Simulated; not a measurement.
Relaxed ZrS$_{2}$ (CdI2 type):

```yaml
crystal:
  lattice:
    - [3.67430, 0.00000, 0.00000]
    - [-1.83715, 3.18204, 0.00000]
    - [0.00000, 0.00000, 5.86030]
  atoms:
    - { symbol: Zr, position: [0.00000, 0.00000, 0.00000] }
    - { symbol: S, position: [0.33333, 0.66667, 0.24615] }
    - { symbol: S, position: [0.66667, 0.33333, 0.75385] }
```

In each cell atom 3 (S, nearest neighbour Zr at 2.565 Å; its periodic images, 3.7 Å or more away, move with it) moves by s·(0.000, 0.000, 1.000) (along Cartesian z), the rest being held.

The numbers are results of r2SCAN+rVV10 (plane waves to 500 eV, PAW, scalar-relativistic), not measurements. k mesh 8×8×5 (Γ-centred), Fermi-Dirac smearing 0.05 eV. Energies are smeared free energies. As the smearing reaches across the gap at some points, energies and forces of such displacements shift with the k mesh and the smearing. ZrS2 is run without spin polarisation. ZrS2 was relaxed with its symmetry unable to fall. The zero of ΔE is the undisplaced structure.

The scan covers s from -0.770 to 0.770 Å in 11 points.

Task: Is this a single well or a double well?

Result: A single well with its minimum at or next to zero displacement.

Task: Is the energy the same for displacements of ±0.770 Å, and if not, which side lies higher?

Result: Not even: the positive side lies higher at ±0.770 Å. With its periodic images moving along, the atom's site symmetry in this cell is 3m..

Task: What force acts on the atom along the line at s = -0.770 Å?

Result: 4.73 eV/Å.

Task: What is the force constant k = d²E/ds² of this move at s = 0?

Result: 9.87 eV/Å².

(A displaced cell: forces are minus the slopes of the energy, force constants its curvatures, and phonons follow from these.)
